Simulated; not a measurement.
TeMo (CsCl type), relaxed with r²SCAN (plane waves, PAW): a = b = c = 3.3218 Å, α = β = γ = 90.00°.

| Property | Result |
|---|---|
| ΔH_f (eV/atom) | 0.41 |
| B₀ by P(V) fit (GPa) | 163 |

### Question
The same phase is relaxed and computed with PBE in the same code. What are the cell and these values now?

### Answer
a = 3.336 Å, b = 3.336 Å, c = 3.336 Å, α = 90.00°, β = 90.00°, γ = 90.00°.

* **ΔH_f (eV/atom)**: 0.35
* **B₀ by P(V) fit (GPa)**: 155

Typed or built starts, not in the databases checked: TeMo, CsCl type. All cells were relaxed under the symmetry of their starts (and spin orders); stability against distortions was not tested throughout. Named crystals with no word on spin ran without spin polarisation. Scalar-relativistic: spin–orbit coupling is off unless named, which matters more the heavier the elements.

Potentials: the earlier of the program's two PAW sets. The files were generated under PBE; for other functionals the program regenerates the frozen cores, and for LDA and PBEsol the local potential too.

The program is a plane-wave DFT code.

Formation energies count from the lowest solids of the elements computed at the same level, not from gases.
